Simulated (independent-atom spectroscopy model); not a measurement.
X-ray reflectivity of TiSi₂ / HfO₂ / ZrO₂ / Al₂O₃

Simulated: specular X-ray reflectivity by Parratt recursion with Névot-Croce roughness and Henke factors; no beam divergence or background; θ is the grazing angle of incidence, not 2θ. Photon energy 17479.3 eV; layers from the top.

```csv
layer,density (g/cm³),thickness (nm),roughness of its top (nm)
TiSi₂,3.75,9.3,0.75
HfO₂,9.39,13.2,0.22
ZrO₂,5.52,7.99,0.25
Al₂O₃,3.95,substrate,0.33
```

```tsv
θ (°)	log₁₀ R
0.06	-0.01
0.07	-0.01
0.08	-0.01
0.09	-0.01
0.1	-0.01
0.11	-0.02
0.12	-0.02
0.13	-0.03
0.14	-0.05
0.15	-0.08
0.16	-0.14
0.17	-0.26
0.18	-0.44
0.19	-0.62
0.2	-0.74
0.21	-0.86
0.22	-1.03
0.23	-1.30
0.24	-1.68
0.25	-1.90
0.26	-1.71
0.27	-1.54
0.28	-1.50
0.29	-1.57
0.3	-1.75
0.31	-2.04
0.32	-2.47
0.33	-3.11
0.34	-3.94
0.35	-4.21
0.36	-4.48
0.37	-4.59
0.38	-3.70
0.39	-3.21
0.4	-2.92
0.41	-2.73
0.42	-2.61
0.43	-2.55
0.44	-2.54
0.45	-2.59
0.46	-2.71
0.47	-2.92
0.48	-3.26
0.49	-3.77
0.5	-4.01
0.51	-3.64
0.52	-3.39
0.53	-3.28
0.54	-3.26
0.55	-3.30
0.56	-3.35
0.57	-3.39
0.58	-3.43
0.59	-3.48
0.6	-3.57
0.61	-3.69
0.62	-3.85
0.63	-4.02
0.64	-4.16
0.65	-4.18
```

The reflectivity stays below one half from 0.18° on. Away from its ends the grid shows 3 minima deeper than 0.02 in log₁₀ R, and log₁₀ R is -4.2 at 0.65°.
